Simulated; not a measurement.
A run. Input:

Input:
```yaml
crystal:
  lattice:
    - [4.9350202731, 0.0, 0.0]
    - [0.0, 8.2156274061, 0.0]
    - [-2.4647030274, 0.0, 4.4082829109]
  atoms:
    - { symbol: Si, position: [0.5746099756, 0.9380041002, 0.3285560874] }
    - { symbol: Si, position: [0.4253900244, 0.4380041002, 0.6714439126] }
    - { symbol: Si, position: [0.7530881559, 0.563691947, 0.326941833] }
    - { symbol: Si, position: [0.2469118441, 0.063691947, 0.673058167] }
    - { symbol: O, position: [0.4451477744, 0.9526547446, 0.565351369] }
    - { symbol: O, position: [0.5548522256, 0.4526547446, 0.434648631] }
    - { symbol: O, position: [0.6540517126, 0.750840464, 0.3084838757] }
    - { symbol: O, position: [0.3459482874, 0.250840464, 0.6915161243] }
    - { symbol: O, position: [0.1190875342, 0.5486765819, 0.5632758164] }
    - { symbol: O, position: [0.8809124658, 0.0486765819, 0.4367241836] }
    - { symbol: O, position: [0.6896970562, 0.5012421624, 0.9988553019] }
    - { symbol: O, position: [0.3103029438, 0.0012421624, 0.0011446981] }
kpoints:
  mp_grid: { grid: [7, 4, 6] }
hamiltonian:
  xc: r2scan
  pseudopotentials: { kind: paw }
scf:
  occupations: { method: fixed }
checkpoint: { read: static.run }
output: { bader: true, populations: true }
```

Output (shortened):

```
Pseudopotentials: kind: paw
Pseudopotential: Si, paw, valence charge 4
Pseudopotential: O, paw, valence charge 6
Functional definition: r2SCAN
Crystal: 12 atoms, lattice volume = 178.731 Å³
Basis set: ecut = 500 eV, 4533 PW (Γ), exchange–correlation on 144×240×160 points (64 copies of the dense FFT grid, shifted against one another)
Bands: 44, of which v1, the nominal top of the filled ones, is band 32 counted from 1 (31 counted from 0)
Symmetry: 2 space group operations
Space group: P21 (ITA 4), of the structure as read, at distance tolerance 5.6e-5 Å
k-points: 66 of 168 (time reversal used)
PAW frozen core: Si, regenerated for the run's functional
PAW frozen core: O, regenerated for the run's functional
Initial density: read from a saved state, or passed on in memory by an earlier SCF of this step, an earlier step, the calling program or the single point that …
Stability of the state it starts from, as read at its close in the unpolarized treatment …
Initial wavefunctions: pseudopotential atomic-orbital guess
Eigensolver: davidson
Functional: x = r2scan, c = r2scan; τ floored in thin density (d = 2e-4 eV/Å³)
iter 1 solved again at ethr=3.63e-8 eV; its pass at ethr=3.10e-3 eV (dr2=2.32e-5 eV) is discarded
SCF iter   1: F=—  HF=-7120.283514 eV  |F-HF|=—  |Δ(HF+E_count)|=         —  Δρ=3.21e-7  dr2=1.12e-10  dr2_τ=1.17e-11  ethr=3.63e-8  ⟨swp⟩=4.0  Hψ=20324  notcnv=0  defer=660
all-band conjugate gradients solve this SCF's bands
preconditioner: auto → Resta (q_TF=auto, 2.299 Å⁻¹)
SCF iter   2: F=-7120.283514 eV  HF=-7120.283514 eV  |F-HF|=3.64e-12  |Δ(HF+E_count)|=   1.40e-9  Δρ=1.52e-7  dr2=2.29e-11  dr2_τ=6.77e-12  ethr=1.00e-12  ⟨swp⟩=15.1  Hψ=18441  notcnv=0
SCF 1 converged in 2 iterations: F = -7120.283514 eV  dr2 = 2.29e-11
SCF converged after 2 iterations
Free energy (F): -7120.283514 eV
Harris-Foulkes:  -7120.283514 eV  (|F-HF|=3.64e-12)
Internal energy: -7120.283514 eV  (E = F + TS)
E sigma→0 (E₀):  -7120.283514 eV
Fermi energy:    0.586111 eV
--- Per-component energies (eV) ---
  E_band       = -421.516900
  E_kinetic    = 1620.899166
  E_local      = -4690.348037  (includes V_loc(G=0)·N_el)
  E_nonlocal   = 472.043470
  E_hartree    = 1743.386251
  E_xc         = -799.930141
  E_vxc        = -1059.193285  (∫ρ·V_xc dr)
  E_paw        = -3367.945483  (= ΣΔE_a)
  E_vpaw       = -318.658313  (= ΣTr[D̂ρ^β])
  E_aug_tail   = 0.008414  (compensation charges beyond the density's cutoff)
  E_vtau       = 66.959321  (kinetic-family band-sum trace: ∫τ·v_τ [+ j·A + Jᵃ·Aᵃ] dr)
  E_ewald      = -2097.835895
  E_core_change = -0.561259  (= ΣΔE_core)
  E_smearing   =  0.000000  (= −TS)
  E_closure    =  0.000000  (closes the sum)
  Σ components = -7120.283514   (vs F -7120.283514, Δ=0.00e0)
  [band-id]    e_kinetic+e_local+e_nonlocal+2·e_hartree+e_vxc+e_vpaw+e_augmentation_tail+e_vtau = -421.516762   (vs E_band -421.516900, Δ=1.38e-4)
--- Band table (eV; the first three rows and the last of 66) ---
  k-point 0: bands = ["-19.7849", "-19.3504", "-18.3914", "-17.7583", "-17.7295", "-17.7291", "-17.7040", "-17.7037", "-9.0453", "-7.8158", "-6.0230", "-5.2475", "-5.1384", "-4.9926", "-4.9573", "-4.7279", "-2.4172", "-2.1662", "-1.9167", "-1.8257", "-1.6808", "-1.3038", "-1.2311", "-1.2053", "-1.1772", "-1.1544", "-0.7177", "-0.1392", "-0.0158", "0.1896", "0.4394", "0.5800", "6.9125", "9.4261", "9.8547", "10.5560", "10.5779", "11.1651", "11.6887", "12.0443", "12.3063", "12.5610", "13.1101", "13.1242"]
  k-point 1: bands = ["-19.7103", "-19.2690", "-18.4733", "-17.8296", "-17.7655", "-17.7371", "-17.7336", "-17.7193", "-8.8547", "-7.6119", "-6.2240", "-5.1903", "-5.0982", "-5.0442", "-4.8710", "-4.6704", "-2.4542", "-2.1571", "-1.9300", "-1.8612", "-1.7025", "-1.4816", "-1.4148", "-1.2277", "-1.1006", "-0.9841", "-0.7619", "-0.3458", "-0.0764", "0.1431", "0.3497", "0.5828", "7.2847", "9.6998", "9.9267", "10.6304", "10.7188", "11.0599", "11.8009", "11.9200", "12.3783", "12.4339", "12.7449", "13.2802"]
  k-point 2: bands = ["-19.5117", "-19.0490", "-18.6985", "-18.1349", "-17.7833", "-17.7500", "-17.7421", "-17.7365", "-8.3863", "-7.1080", "-6.6817", "-5.3984", "-5.0246", "-4.8732", "-4.6881", "-4.6043", "-2.5206", "-2.0730", "-2.0704", "-1.9758", "-1.8310", "-1.6843", "-1.6001", "-1.2709", "-1.0113", "-0.9935", "-0.6355", "-0.6001", "-0.2748", "0.0342", "0.1368", "0.5850", "8.2230", "10.1114", "10.2978", "10.5589", "10.8192", "10.9728", "11.4324", "11.8319", "12.0635", "12.7808", "12.8237", "13.4136"]
  k-point 65: bands = ["-19.2915", "-19.2915", "-18.4275", "-18.4275", "-17.7660", "-17.7660", "-17.7284", "-17.7284", "-7.8871", "-7.8871", "-6.0671", "-6.0671", "-4.8652", "-4.8652", "-4.5896", "-4.5896", "-2.4260", "-2.4260", "-2.1887", "-2.1887", "-1.6148", "-1.6148", "-1.2931", "-1.2931", "-1.0287", "-1.0287", "-0.2703", "-0.2703", "-0.1241", "-0.1241", "0.1891", "0.1891", "9.1592", "9.1592", "10.7695", "10.7695", "11.1507", "11.1507", "11.6679", "11.6679", "12.1182", "12.1182", "12.6088", "12.6088"]
  band table: 44 of 44 bands, residual norms ≤ 1.0e-3 eV
--- Löwdin populations: 12 sites ---
  site symbol       q [e]
     0     Si      2.1175
     1     Si      2.1175
     2     Si      2.1175
     3     Si      2.1175
     4      O      6.8314
     5      O      6.8314
     6      O      6.8347
     7      O      6.8347
     8      O      6.8315
     9      O      6.8315
    10      O      6.8318
    11      O      6.8318
  spilling = 0.013611 (of n_electrons = 64.000000)
--- Bader charges: 12 sites ---
  site symbol  charge [e]  shift [e]
     0     Si      3.3706     0.0092
     1     Si      3.3706     0.0092
     2     Si      3.3706     0.0092
     3     Si      3.3706     0.0092
     4      O     -1.6838     0.0046
     5      O     -1.6838     0.0046
     6      O     -1.6909     0.0045
     7      O     -1.6909     0.0045
     8      O     -1.6838     0.0046
     9      O     -1.6838     0.0046
    10      O     -1.6826     0.0046
    11      O     -1.6826     0.0046
  shift: an alarm, by how much a part of what the PAW files miss would move the charge. Where it is large, compare
  with a run on PAW files of another source; a small one proves nothing
  estimated error of the sums over rays = 4.8e-4 e
```

Cost: roughly 3 core-minutes on shared cores.

Space group P2_1. The workflow started from a Materials Project entry (that database holds measured and hypothetical structures alike); the Crystallography Open Database files this formula in space group No. 20, but the cells were not matched. It is not the phase usual at ambient conditions (space group No. 92, 152, 154). The cell lies within 0.08 Å of space group C222_1, so the lower symmetry may be a remainder of the relaxation. Symmetry was held in the r²SCAN relaxation; its stability against distortions is not shown here.

Potentials: the later of the program's two PAW sets.

The program is a plane-wave DFT code.
